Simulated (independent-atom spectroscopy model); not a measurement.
Simulated for a thin foil from relativistic binary-encounter-Bethe cross sections with tabulated yields, Coster-Kronig feeding and branching; no absorption or detector response. Only a fixed set of main lines is modelled (Kα, Kβ; from Sc Lℓ, Lη, Lα, Lβ1-4,6,15, Lγ1-3; from Gd Mα and Mβ, which are rough), and Siegbahn partners within 80 eV are merged at their weighted mean. Lines under 0.5 % are left out. Conditions: 200 keV beam, spectrum up to 20 keV.

Problem. Which composition gives this spectrum?

```
energy (keV)  relative intensity
       0.677               100.0
       0.678                 2.1
       0.693                0.56
       0.776                23.8
       0.791                 6.8
       0.866                 1.3
       1.482                 2.5
       1.542                0.92
       1.694                60.2
       1.752                25.8
       1.823                 3.6
       2.634                 1.1
       2.984                29.4
       3.151                11.2
       3.223                 2.8
       3.348                 2.7
       3.520                 1.0
       6.925                28.6
       7.649                 3.9
      13.375                37.3
      14.958                 5.8
      15.185                0.66
```

In this model the signal per atom, relative to the largest, is 0.553 for the peak at 0.677, 0.951 for the peak at 6.925, 1.00 for the peak at 1.694, 0.976 for the peak at 2.984.

A. Rb₂Co₂Ag₃F₈
B. Rb₂Co₂AgF₆
C. Rb₂CoAgF₆
D. Rb₂CoAg₂F₁₂

Solution. C. Assignments: 0.677 F Kα1,2, 0.678 Co Lℓ, 0.693 Co Lη, 0.776 Co Lα1,2, 0.791 Co Lβ1, 0.866 Co Lβ3,4, 1.482 Rb Lℓ, 1.542 Rb Lη, 1.694 Rb Lα1,2, 1.752 Rb Lβ1, 1.823 Rb Lβ3,4, 2.634 Ag Lℓ, 2.984 Ag Lα1,2, 3.151 Ag Lβ1, 3.223 Ag Lβ3,4, 3.348 Ag Lβ2,15, 3.520 Ag Lγ1, 6.925 Co Kα1,2, 7.649 Co Kβ1,3, 13.375 Rb Kα1,2, 14.958 Rb Kβ1,3, 15.185 Rb Kβ2. Intensity over signal per atom gives F 100.0/0.553 ≈ 180, Co 28.6/0.951 ≈ 30, Rb 60.2/1.00 ≈ 60, Ag 29.4/0.976 ≈ 30, in the ratio 6 : 1 : 2 : 1.
